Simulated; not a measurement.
MgSe (zinc blende, F-43m) at seven volumes, plane-wave PAW PBE, scaled uniformly. One row is withheld.

```json
[
 {"V (Å³/atom)": "24.509", "P (GPa)": "5.15", "gap on the k-mesh (eV)": "2.96"},
 {"V (Å³/atom)": "25.317", "P (GPa)": "3.16", "gap on the k-mesh (eV)": "2.81"},
 {"V (Å³/atom)": "26.125", "P (GPa)": "1.46", "gap on the k-mesh (eV)": "2.67"},
 {"V (Å³/atom)": "26.933", "P (GPa)": "0.00", "gap on the k-mesh (eV)": "2.54"},
 {"V (Å³/atom)": "27.741", "P (GPa)": "?", "gap on the k-mesh (eV)": "?"},
 {"V (Å³/atom)": "28.549", "P (GPa)": "-2.32", "gap on the k-mesh (eV)": "2.30"},
 {"V (Å³/atom)": "29.357", "P (GPa)": "-3.24", "gap on the k-mesh (eV)": "2.19"}
]
```

Q: Fit the shown pressures and predict the withheld one.

A: P = (3/2)B₀(x^(7/2) − x^(5/2))[1 + (3/4)(B′ − 4)(x − 1)] with x = (V₀/V)^(2/3). Least squares on the six rows gives V₀ = 26.934 Å³/atom, B₀ = 44.9 GPa, B′ = 4.13. At V = 27.741, x = 0.9805 and P = -1.25 GPa. The run itself gave -1.25 GPa.

Q: Do the same for the gap.

A: A parabola in y = ln(V/V₀) gives E_g = 2.54 + (-4.2)y + (2)y² eV; at y = 0.0295 that is 2.42 eV. The run gave 2.42 eV.

The workflow started from a Materials Project entry (that database holds measured and hypothetical structures alike); the Crystallography Open Database copy checked does not list it. COD files the formula under space group No. 225, so this cell is another polymorph or a model. Its standing as an ambient phase is unchecked. Symmetry was held in the PBE relaxation; its stability against distortions is not shown here. Spin–orbit coupling is left out wherever it is not named.

Potentials: the later of the program's two PAW sets.
